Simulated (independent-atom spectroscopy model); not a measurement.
Simulated ion backscattering from a thin film (Rutherford cross sections with L'Ecuyer screening, mean atomic weights, no energy loss or resonances); ideal resolution, and atoms about as light as the ion give no peak. Conditions: 3 MeV ⁷Li ions, scattering angle 150°.

**Question.** Which composition gives this spectrum?

| energy (keV) | relative intensity |
| --- | --- |
| 515 | 1.3 |
| 2160 | 8.9 |
| 2491 | 25.4 |
| 2647 | 100.0 |

In this model the signal per atom, relative to the largest, is 0.00650 for the peak at 515, 0.178 for the peak at 2160, 0.507 for the peak at 2491, 1.00 for the peak at 2647.

A. Pr₂Bi₂BrO₃
B. Pr₂Bi₃BrO₅
C. PrBi₂BrO₄
D. Pr₂Bi₂Br₃O₂

**Answer.** C. Assignments: 515 O, 2160 Br, 2491 Pr, 2647 Bi. Intensity over signal per atom gives O 1.3/0.00650 ≈ 200, Br 8.9/0.178 ≈ 50, Pr 25.4/0.507 ≈ 50, Bi 100.0/1.00 ≈ 100, in the ratio 4 : 1 : 1 : 2.
